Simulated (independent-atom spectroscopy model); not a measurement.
## CeNi₅: photoelectron survey

Material: CeNi₅, density 8.744 g/cm³ (from a cell in the Crystallography Open Database). Simulated survey. Each area is atoms × Dirac-Hartree-Slater cross section × dipole angular factor (unpolarised light) × TPP-2M mean free path, with flat transmission and tabulated elemental binding energies, so there are no chemical shifts. The TPP-2M gap parameter is set to 0, which shortens the paths if the solid is an insulator. At this photon energy non-dipole terms are ignored and TPP-2M is extrapolated. Listed are full shells bound by more than 14 eV, with kinetic energy above 150 eV and area above 1 % of the strongest (a doublet is listed only if both partners pass the cuts on binding and kinetic energy, and then whole if its stronger partner passes 1 %); Auger lines and the 2s levels of N, O and F are left out, and shallow levels are bands in real solids.

Conditions: photon energy 2984.3 eV, 54.7° between source and analyser.

| binding energy (eV) | assignment | relative intensity |
| --- | --- | --- |
| 17.0 | Ce 5p3/2 | 1.6 |
| 19.8 | Ce 5p1/2 | 0.86 |
| 66.2 | Ni 3p3/2 | 14.8 |
| 68.0 | Ni 3p1/2 | 7.8 |
| 109.0 | Ce 4d | 14.3 |
| 110.8 | Ni 3s | 14.2 |
| 206.5 | Ce 4p3/2 | 9.9 |
| 223.2 | Ce 4p1/2 | 5.2 |
| 291.0 | Ce 4s | 4.5 |
| 852.7 | Ni 2p3/2 | 100.0 |
| 870.0 | Ni 2p1/2 | 52.4 |
| 883.8 | Ce 3d5/2 | 40.3 |
| 902.4 | Ce 3d3/2 | 28.4 |
| 1008.6 | Ni 2s | 69.8 |
| 1187.0 | Ce 3p3/2 | 33.3 |
| 1274.0 | Ce 3p1/2 | 16.4 |
| 1436.0 | Ce 3s | 11.3 |

Q: How do the shares of the listed intensity compare with the atomic fractions?

A: Ni: 60.9 % of the intensity, 83.3 % of the atoms; Ce: 39.1 % of the intensity, 16.7 % of the atoms. Subshell cross sections and mean free paths differ from peak to peak.
